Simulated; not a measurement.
**Computed scan of one atom of the cell: ZrSi2 (C49 type, space group Cmcm)**

Relaxed ZrSi₂ (C49 type, space group Cmcm):

```
ZrSi2
1.0
    1.84445    -7.43130     0.00000
    1.84445     7.43130     0.00000
    0.00000     0.00000     3.66690
Si Zr
4 2
Direct
  0.94829   0.05171   0.75000
  0.05171   0.94829   0.25000
  0.24980   0.75020   0.75000
  0.75020   0.24980   0.25000
  0.60586   0.39414   0.75000
  0.39414   0.60586   0.25000
```

In each cell atom 2 (Si, nearest neighbour Si at 2.392 Å; its periodic images, 3.7 Å or more away, move with it) moves by s·(0.000, 0.642, 0.766) (towards the nearest neighbour), the rest being held.

The numbers are results of r2SCAN (plane waves to 500 eV, PAW, scalar-relativistic), not measurements. k mesh 11×11×10 (Γ-centred), Fermi-Dirac smearing 0.05 eV. Energies are smeared free energies. Compression counts positive. With partly filled bands, energies and forces of such displacements shift with the k mesh and the smearing. F∥ is the force on the atom along that direction. F⊥ is the part of the force across the line. Relaxed ZrSi2 has the space group of a phase filed in the COD or a table of measured cells, and wasn't matched to it further. The PAW data are the program's earlier set. ZrSi2 is run without spin polarisation. ZrSi2 was relaxed with its symmetry unable to fall. ΔE is measured from the undisplaced structure.

| s (Å) | ΔE (eV/cell) | |F⊥| (eV/Å) | F∥ (eV/Å) | P (GPa) |
|---|---|---|---|---|
| -0.480 | 1.146 | 1.822 | 4.552 | 3.4 |
| -0.384 | 0.749 | 1.402 | 3.725 | 2.1 |
| -0.288 | 0.432 | 1.007 | 2.875 | 1.0 |
| -0.192 | 0.198 | 0.641 | 1.990 | 0.3 |
| -0.096 | 0.052 | 0.302 | 1.047 | 0.0 |
| 0.000 | 0.000 | 0.006 | 0.005 | 0.0 |
| 0.096 | 0.056 | 0.282 | -1.203 | 0.5 |
| 0.192 | 0.240 | 0.519 | -2.682 | 1.5 |
| 0.288 | 0.583 | 0.712 | -4.558 | 3.2 |
| 0.384 | 1.133 | 0.855 | -7.006 | 5.6 |
| 0.480 | 1.956 | 0.941 | -10.315 | 8.8 |

Derived quantities:

Energy at s = 0.480 Å: 1956 meV/cell
Force along the line at s = -0.480 Å: 4.55 eV/Å
Symmetry of the curve: not even: the positive side lies higher at ±0.480 Å
Shape of the curve: a single well with its minimum at or next to zero displacement
Force constant k = d²E/ds² at s = 0 (finite differences): 11.6 eV/Å²
Harmonic estimate at the end of the scan: ½ks² = 1333 meV/cell against the computed 1956 meV/cell, so the well is stiffer than harmonic there

(A displaced cell: forces are minus the slopes of the energy, force constants its curvatures, and phonons follow from these.)
